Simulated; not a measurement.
Here is the system:

CsGeI3:
```cif
data_Cs3Ge3I9
_chemical_formula_sum 'I9 Cs3 Ge3'
_space_group_name_H-M_alt 'R3m :H'
_space_group_IT_number 160
_space_group_name_Hall 'R 3 -2"'
_cell_length_a 8.24585
_cell_length_b 8.24585
_cell_length_c 10.18190
_cell_angle_alpha 90.000
_cell_angle_beta 90.000
_cell_angle_gamma 120.000
loop_
_atom_site_label
_atom_site_type_symbol
_atom_site_symmetry_multiplicity
_atom_site_Wyckoff_symbol
_atom_site_fract_x
_atom_site_fract_y
_atom_site_fract_z
_atom_site_occupancy
I1 I 9 b 0.00067 0.50034 0.00853 1
Cs1 Cs 3 a 0.00000 0.00000 0.00964 1
Ge1 Ge 3 a 0.00000 0.00000 0.52680 1
```
(The calculation used a cell of 5 atoms; values per cell refer to that cell.)

This is the PBEsol-relaxed structure.

**Question.** All from DFT-PBEsol with PAW potentials, unless another level is named. Give the electronic dielectric constant ε∞ (DFPT).

**Answer.** 10.4 (xx = yy), 10.6 (zz).

**Question.** Predict the Born charges (a third of the trace).

**Answer.** I -2.40, Cs +1.37, Ge +5.81 e.

The workflow started from an entry of the Crystallography Open Database (COD, 293 K). Its standing as an ambient phase is unchecked. Symmetry was held in the PBEsol relaxation; its stability against distortions is not shown here. Spin–orbit coupling is left out wherever it is not named.

Potentials: the later of the program's two PAW sets.
